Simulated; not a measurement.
## Calculated with an electronic-structure code: BiPO4, relaxation

input.yaml:

```yaml
crystal:
  lattice:
    - [4.864767, 0.0, 0.0]
    - [0.0, 7.037962, 0.0]
    - [-0.515237, 0.0, 4.666946]
  atoms:
    - { symbol: Bi, position: [0.144, 0.0, 0.175] }
    - { symbol: Bi, position: [0.856, 0.5, 0.825] }
    - { symbol: P, position: [0.31, 0.5, 0.325] }
    - { symbol: P, position: [0.69, 0.0, 0.675] }
    - { symbol: O, position: [0.22, 0.332, 0.125] }
    - { symbol: O, position: [0.78, 0.832, 0.875] }
    - { symbol: O, position: [0.108, 0.668, 0.257] }
    - { symbol: O, position: [0.892, 0.168, 0.743] }
    - { symbol: O, position: [0.607, 0.561, 0.278] }
    - { symbol: O, position: [0.393, 0.061, 0.722] }
    - { symbol: O, position: [0.3, 0.439, 0.64] }
    - { symbol: O, position: [0.7, 0.939, 0.36] }
  symmetry: { tolerance: 0.0003 }
kpoints:
  mp_grid: { grid: [4, 4, 4], shift: [0, 0, 0] }
magnetization:
  spin_polarized: false
scf:
  occupations: { method: fermi_dirac }
  lower_state_search: "off"
hamiltonian:
  pseudopotentials: { kind: paw }
  xc: pbe
basis:
  ecutwfc: 420
  fft_grid_basis: typed
relax:
  max_steps: 80
  f_tol: 0.03
output:
  forces: true
  stress: true
  eigenvalues: true
  populations: true
  elf: true
  write_potential: true
  volumetric_format: npy
  dos:
    e_range: [-12, 8]
    de: 0.05
    projected: { site_lists: { Bi: [Bi], O: [O], P: [P] } }
  bader: false
checkpoint:
  read: saved_state
```

Run with:

```bash
dft run input.yaml --threads 2 --pin off --max-ram 3584MiB --backend cpu --events-out ev --progress --plain --runs-dir out
```

Origin of the cell: a database entry, scaled a little.

The smearing width isn't typed, so it takes its default of 0.1 eV.

The saved state is a converged single point of the same cell.

Steps:

```csv
step,ΔF (meV/atom),max force component (eV/Å),SCF iterations,step was
1,0.0,1.561,6,accepted
2,-93.0,0.639,7,accepted
3,-144.3,0.602,7,accepted
4,-151.0,1.849,7,accepted
5,-165.1,0.194,6,accepted
6,-165.5,0.135,5,accepted
7,-166.6,0.041,7,accepted
8,-166.7,0.216,8,accepted
9,-168.6,0.089,7,accepted
10,-168.8,0.043,6,accepted
11,-168.8,0.007,6,accepted
```

The starting structure.

Space group P2_1 (No. 4); the run's cell has a = 4.865 Å, b = 7.038 Å, c = 4.695 Å, α = 90.00°, β = 96.30°, γ = 90.00°. Shortest distances: O–P 1.54 Å, Bi–O 2.38 Å, O–O 2.47 Å, Bi–P 3.04 Å.

After:

Space group P2_1/m (No. 11); the run's cell has a = 4.865 Å, b = 7.038 Å, c = 4.695 Å, α = 90.00°, β = 96.30°, γ = 90.00°. Shortest distances: O–P 1.54 Å, Bi–O 2.26 Å, O–O 2.41 Å, Bi–P 3.15 Å.

```
CELL_PARAMETERS angstrom
4.86477 0.00000 0.00000
0.00000 7.03796 0.00000
-0.51524 0.00000 4.66695
ATOMIC_POSITIONS crystal
Bi 0.13241 0.00000 0.15987
Bi 0.86759 0.50000 0.84013
P 0.37330 0.50000 0.31943
P 0.62670 0.00000 0.68057
O 0.20926 0.32856 0.17821
O 0.79074 0.82856 0.82179
O 0.20927 0.67145 0.17820
O 0.79073 0.17145 0.82180
O 0.68194 0.50000 0.26022
O 0.31806 0.00000 0.73978
O 0.37861 0.50000 0.64825
O 0.62139 0.00000 0.35175
```

* Free energy lowered by: 168.8 meV/atom
* Final pressure: 4.03 GPa
* Relaxation steps listed: 11
* Gap on the mesh: 3.83 eV

Caveats: no spin-orbit coupling, though heavy elements are present; the SCF threshold is looser than advised for a stress; the relaxation held the start's symmetry, so the end may be a saddle point.

It ran for 3.3 min on 2 threads of Arm Neoverse V2 (shared host), peak memory 0.52 GiB, from a saved density.
